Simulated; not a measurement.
## A decomposition energy, worked out: ZnSe2

Method: DFT PBE, scalar-relativistic, plane waves, PAW. All cells share a 420 eV cutoff and Γ-centred k meshes spaced at most about 0.3 Å⁻¹ (about 0.25 or finer for metals, 2π included). No spin polarisation.

The zero of energy is the elements' standard structures at the same level; no fitted shifts are applied.

All energies are static (0 K, no zero-point motion). Weakly bound directions are ill-defined at this level, which has no dispersion term (ZnSe2 R-3m). The reference form of Se is held partly by dispersion forces, which this level lacks.

A trial structure of ZnSe2 (reached from: Lu2C type (R-3m); relaxed: space group R-3m (No. 166), a = 3.731 Å, c = 15.541 Å) has a formation energy of -0.038 eV/atom. At its composition the lowest mixture among the elements and 2 reference phases computed alike (others may be missing) consists of these:

```json
{"phase": "Se (solid)", "source": "element", "ΔE_f (eV/atom)": "0.000"}
{"phase": "ZnSe (F-43m)", "source": "Materials Project", "ΔE_f (eV/atom)": "-0.713"}
```

**Question.** Write the balanced decomposition and find its energy per atom, per formula unit and per mole of formula units.

**Answer.** Balancing Zn and Se gives ZnSe2 → Se + ZnSe. The left side holds 3 atoms, and the products take 1/3 (Se) and 2/3 (ZnSe) of them. The mixture therefore lies at 1/3 × (0.000) + 2/3 × (-0.713) = -0.475 eV/atom. The reaction energy is -0.475 − (-0.038) = -0.437 eV/atom. Times 3 atoms that is -1.311 eV per ZnSe2, and times 96.485 it is -126 kJ per mole of ZnSe2. Decomposition is downhill, so the trial structure is unstable against this mixture.
